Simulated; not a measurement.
Two states of NiCl2

```xyz
6
Lattice="5.6086 0.0000 0.0000 0.0000 5.6086 0.0000 0.0000 0.0000 3.6868" Properties=species:S:1:pos:R:3 pbc="T T T"
Ni    0.0000    0.0000    0.0000
Ni    2.8043    2.8043    1.8434
Cl    1.7050    1.7050    0.0000
Cl    3.9036    3.9036    0.0000
Cl    4.5093    1.0993    1.8434
Cl    1.0993    4.5093    1.8434
```

Method: r2SCAN, with U_eff = 5.32 eV on Ni d (all-electron-ortho-atomic projectors); PAW, plane waves to 500 eV, 4×4×6 Γ-centred mesh, fermi-dirac occupations (width 0.0203 eV), atoms fixed.

State A: Ni1 up, Ni2 up (collinear spin). State B: Ni1 up, Ni2 down (collinear spin).

**Question.** Compare the two self-consistent states.

**Answer.** State B is lower by 7.9 meV an atom at zero smearing.

```json
{"state": "A", "free energy (meV/atom)": "7.9", "largest moment in a small sphere (μB)": "1.78", "net moment (μB/cell)": "4.00", "gap on mesh (eV)": "3.31", "pressure (GPa)": "2.1", "largest force (eV/Å)": "0.08"}
{"state": "B", "free energy (meV/atom)": "0.0", "largest moment in a small sphere (μB)": "1.75", "net moment (μB/cell)": "0.00", "gap on mesh (eV)": "3.48", "pressure (GPa)": "1.8", "largest force (eV/Å)": "0.08"}
```

Origin: a known structure type with other elements, at an estimated volume, so it need not be a known compound. Caveats: gaps of Fe, Co and Ni magnets come out low on these datasets.

Timing: of two timed runs behind this (inputs of 6 atoms), the shorter needed 1.8 min of wall time and the longer 2.7 min, on one thread (processor not recorded). The program was a development build.
